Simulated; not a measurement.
**How much do the gradients of MoS2 with La replacing Mo depend on the method?**

Cell: a supercell of MoS2 (space group P6_3/mmc) built from a structure deposited in the COD, with the ions relaxed around the defect (PBE).

Space group P-6m2 (No. 187); a = 9.5070, c = 12.3240 Å, γ = 120.00°.

| site | Wyckoff | site symmetry | x | y | z |
| --- | --- | --- | --- | --- | --- |
| La | 1a | -6m2 | 0.0000 | 0.0000 | 0.0000 |
| Mo2 | 6l | m.. | 0.0046 | 0.3441 | 0.0000 |
| Mo6 | 1c | -6m2 | 0.3333 | 0.6667 | 0.0000 |
| Mo8 | 1e | -6m2 | 0.6667 | 0.3333 | 0.0000 |
| Mo10 | 3k | mm2 | 0.1112 | 0.8888 | 0.5000 |
| Mo12 | 3k | mm2 | 0.1110 | 0.5555 | 0.5000 |
| Mo14 | 3k | mm2 | 0.4447 | 0.2223 | 0.5000 |
| S19 | 2g | 3m. | 0.0000 | 0.0000 | 0.3731 |
| S20 | 12o | 1 | 0.9998 | 0.3333 | 0.3732 |
| S24 | 2h | 3m. | 0.3333 | 0.6667 | 0.3732 |
| S26 | 2i | 3m. | 0.6667 | 0.3333 | 0.3730 |
| S28 | 6n | .m. | 0.1280 | 0.8720 | 0.8650 |
| S30 | 6n | .m. | 0.1137 | 0.5568 | 0.8713 |
| S32 | 6n | .m. | 0.4429 | 0.2215 | 0.8749 |

One atom of each set is listed.

First run. The numbers come from a DFT calculation (PBE, plane waves and PAW, scalar-relativistic, 420 eV cutoff, Γ-centred 3×3×2 k-points, Fermi–Dirac smearing 0.01 eV, cell charge -1).

```json
{"site": "La", "V_zz (10²¹ V/m²)": "-6.05", "η": "0.00"}
{"site": "Mo2", "V_zz (10²¹ V/m²)": "-7.19", "η": "0.81"}
{"site": "Mo6", "V_zz (10²¹ V/m²)": "-4.76", "η": "0.00"}
{"site": "Mo8", "V_zz (10²¹ V/m²)": "-7.34", "η": "0.00"}
{"site": "Mo10", "V_zz (10²¹ V/m²)": "-7.62", "η": "0.00"}
{"site": "Mo12", "V_zz (10²¹ V/m²)": "-7.59", "η": "0.00"}
{"site": "Mo14", "V_zz (10²¹ V/m²)": "-7.57", "η": "0.02"}
{"site": "S19", "V_zz (10²¹ V/m²)": "-5.42", "η": "0.00"}
{"site": "S20", "V_zz (10²¹ V/m²)": "-5.16", "η": "0.02"}
{"site": "S24", "V_zz (10²¹ V/m²)": "-5.19", "η": "0.00"}
{"site": "S26", "V_zz (10²¹ V/m²)": "-5.22", "η": "0.00"}
{"site": "S28", "V_zz (10²¹ V/m²)": "-9.49", "η": "0.40"}
{"site": "S30", "V_zz (10²¹ V/m²)": "-4.70", "η": "0.20"}
{"site": "S32", "V_zz (10²¹ V/m²)": "-5.51", "η": "0.02"}
```

Second run. The same atoms and settings, except that the functional is r2SCAN and the cutoff is 500 eV.

Q: What does the second run give?

A: 

| site | V_zz | η | change of V_zz |
| --- | --- | --- | --- |
| La | -7.13 | 0.00 | -1.08 |
| Mo2 | -7.51 | 0.70 | -0.32 |
| Mo6 | -4.83 | 0.00 | -0.07 |
| Mo8 | -7.46 | 0.00 | -0.12 |
| Mo10 | -7.71 | 0.01 | -0.09 |
| Mo12 | -7.68 | 0.00 | -0.09 |
| Mo14 | -7.67 | 0.01 | -0.10 |
| S19 | -5.50 | 0.00 | -0.08 |
| S20 | -5.27 | 0.02 | -0.11 |
| S24 | -5.29 | 0.00 | -0.10 |
| S26 | -5.30 | 0.00 | -0.08 |
| S28 | -9.46 | 0.42 | +0.03 |
| S30 | -4.74 | 0.22 | -0.04 |
| S32 | -5.57 | 0.02 | -0.06 |

The largest change of V_zz is on La, from -6.05 to -7.13. In per cent, |V_zz| changes by +18 on La, +1 to +4 on Mo, 0 to +2 on S (all sites that start above 2).

The run isn't spin-polarised, and a state with spin may lie lower. The defect repeats with the cell of 54 atoms, so it feels its images: sites between two images don't show the values beside a lone defect, and zeros or small values of η there can come from the images' arrangement. Mo and S carry a gradient in the pure host already, so the values there aren't the defect's effect alone. The relaxation keeps the site symmetry -6m2 of the start, so the impurity can't leave its site; a distortion that would localise the partly filled state isn't explored. A uniform background compensates the cell's charge. The defect cell has no gap above 0.1 eV on its mesh, so the values can hang on the smearing and the k-mesh. Without spin–orbit coupling (the program notes it for La and Mo) the gradients can shift by some per cent, and by up to a factor of two as the program warns.
For the first run: The cell keeps the host's lattice, and with the defect in it the PBE pressure is 5 GPa (in a charged cell this depends on the convention for the mean potential).

Timing: of two timed runs behind this (inputs of 54 atoms), the shorter took 4.7 min of wall time and the longer 8.3 min, on 4 threads of Arm Neoverse V1. Launch command: `dft run input.yaml --threads 4 --pin off --max-ram 8192MiB --backend cpu --events-out ev --progress --plain --runs-dir out`. The machines were shared, and the program was a development build.
